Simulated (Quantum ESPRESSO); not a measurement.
```
CELL_PARAMETERS angstrom
      0.00000     4.90451     4.90451
      4.90451     0.00000     4.90451
      4.90451     4.90451     0.00000
ATOMIC_POSITIONS crystal
  K  0.25000 0.25000 0.25000
  K  0.75000 0.75000 0.75000
  Ti 0.00000 0.00000 0.00000
  Cl 0.76082 0.23918 0.76082
  Cl 0.23918 0.76082 0.23918
  Cl 0.76082 0.23918 0.23918
  Cl 0.23918 0.76082 0.76082
  Cl 0.76082 0.76082 0.23918
  Cl 0.23918 0.23918 0.76082
```
The geometry is a computed Materials Project entry, not a measured one. It is K2TiCl6 in Fm-3m; whether this form has been observed was not checked. Stability against distortions was not tested. The run has no spin polarisation.

A lattice sum over point charges, one formal value an element (K +1, Ti +4, Cl -1), with no Sternheimer factor, costs far less than a self-consistent run. Taken along the main axis of each site's self-consistent tensor, it gives:

```csv
site,"V along that axis, point charges (a.u.)"
"Cl (atoms 4, 5, 6, 7, 8, 9)",0.065
```

**Question.** How do the values of PBE PAW (JTH datasets; density from pw.x of a modified build of Quantum ESPRESSO, gradients reconstructed from it by a script) compare?

**Answer.** 
```
site  Vzz, PAW (a.u.)  PAW over point charges
----  ---------------  ----------------------
Cl              0.701                      11
```
  Cores are frozen. Against all-electron runs on small test molecules, this scheme's |Vzz| missed by −3 to −9 % on Cl.
